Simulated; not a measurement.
Mg:
```yaml
crystal:
  lattice:
    - [1.59387, 0.92022, 7.71010]
    - [-1.59387, 0.92022, 7.71010]
    - [0.00000, -1.84044, 7.71010]
  atoms:
    - { symbol: Mg, position: [0.00000, 0.00000, 0.00000] }
    - { symbol: Mg, position: [0.22202, 0.22202, 0.22202] }
    - { symbol: Mg, position: [0.77798, 0.77798, 0.77798] }
```

Relaxed with r²SCAN. Special points in fractions of this cell's reciprocal vectors: Γ (0.000, 0.000, 0.000); T (0.500, 0.500, 0.500); H2 (0.824, 0.176, 0.500); H0 (0.500, -0.176, 0.176); L (0.500, 0.000, 0.000); S0 (0.338, -0.338, 0.000); S2 (0.662, 0.000, 0.338); F (0.500, 0.000, 0.500).

### Question
List the band energies nearest the Fermi level at these points for the unnamed program at the r²SCAN level (PAW).

### Answer
In eV from the Fermi level; about four levels below and three above (degenerate sets whole), none deeper than 8.9 eV; points with the same levels are listed once.

```
k                     below                  above
--  -----------------------  ---------------------
Γ         -7.44 -4.77 -4.76  2.95 2.96 11.92 11.92
T   -6.77 -6.75 -1.87 -1.10  8.38 8.40 11.75 11.75
H2  -0.60 -0.46 -0.35 -0.35         0.93 2.00 2.95
L   -2.32 -2.15 -0.93 -0.02         1.07 1.40 6.07
S0  -0.64 -0.44 -0.42 -0.01         0.65 2.22 2.51
F   -2.11 -1.96 -1.49 -0.73         2.04 2.46 4.70
```

Space group R-3m (9R (Sm type)). The workflow started from a Materials Project entry (that database holds measured and hypothetical structures alike); the Crystallography Open Database copy checked does not list it. It is not the phase usual at ambient conditions (space group No. 194). The r²SCAN relaxation kept the symmetry of its start; whether a distortion lowers the energy is not shown.

Potentials: the later of the program's two PAW sets.
